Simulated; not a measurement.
The relaxed structure here is a generated cell of Sb: the first start was made by placing the elements on the sites of a structure type, and the end was not matched to a known phase here, so it may be hypothetical. Known forms of Sb include space group No. 166.

A relaxed structure of Sb. Computed with PBEsol (plane waves to 420 eV, PAW, scalar-relativistic).

```
CELL_PARAMETERS angstrom
     -2.17200     2.17200     3.11355
      2.17200    -2.17200     3.11355
      2.17200     2.17200    -3.11355
ATOMIC_POSITIONS crystal
  Sb 0.73011 0.73011 0.00000
  Sb 0.26989 0.26989 0.00000
```

Problem. Determine the symmetry and give the standard cell with its independent sites.

Solution. Space group I4/mmm (No. 139); a = 4.3440 Å, b = 4.3440 Å, c = 6.2271 Å, α = 90.00°, β = 90.00°, γ = 90.00°

```tsv
atom	site	symmetry	x	y	z
Sb	4e	4mm	0.0000	0.0000	0.2699
```

Problem. Give the shortest distances between elements (the closest pairs, up to four, under 3.6 Å).

Solution. Sb–Sb 2.87 Å.

The volume per atom is 29.38 Å³. The density is 6.88 g/cm³. The band gap is zero (metallic) and the density of states at the Fermi level is about 0.23 states/eV/atom (0.05 eV Fermi–Dirac broadening, 15×15×15 k-mesh).

No spin polarisation in the result.

The run could not lose the symmetry of its start: the end is stationary, and may be a saddle point rather than a minimum.

It was reached from a disturbed copy of a Pm-3m (No. 221) cell (simple cubic type), against which it lies -0.02 eV/atom.
